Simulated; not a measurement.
PtW in space group Cmcm (No. 63; W on 4c, Pt on 4c), plane-wave PAW PBEsol, all energies at zero smearing, with the estimated change up to a 700 eV cutoff added, with one set of potentials and settings (totals compare only within such a set). Cell of 4 atoms (2 W, 2 Pt): -45286.714 eV.

```json
[
 {"element": "W", "reference phase": "Im-3m, 1 atoms in the cell", "E (eV/atom)": "-10257.5790"},
 {"element": "Pt", "reference phase": "Fm-3m, 1 atoms in the cell", "E (eV/atom)": "-12385.3838"}
]
```

Formation energy per atom, worked out: (-45286.714 − 2×(-10257.5790) − 2×(-12385.3838))/4 = -0.197 eV/atom (-19 kJ per mol of atoms), at 0 K, without zero-point energy or fitted corrections.

The start of the workflow was typed in or built on a structure type; neither database checked (COD, Materials Project) lists it. Its standing as an ambient phase is unchecked. Symmetry was held in the PBEsol relaxation; its stability against distortions is not shown here. The run is not spin-polarised. The references are the lowest solids computed at this level, not always the standard phases. Spin–orbit coupling is left out wherever it is not named.

Potentials: the earlier of the program's two PAW sets. The files were generated under PBE; for other functionals the program regenerates the frozen cores, and for LDA and PBEsol the local potential too.
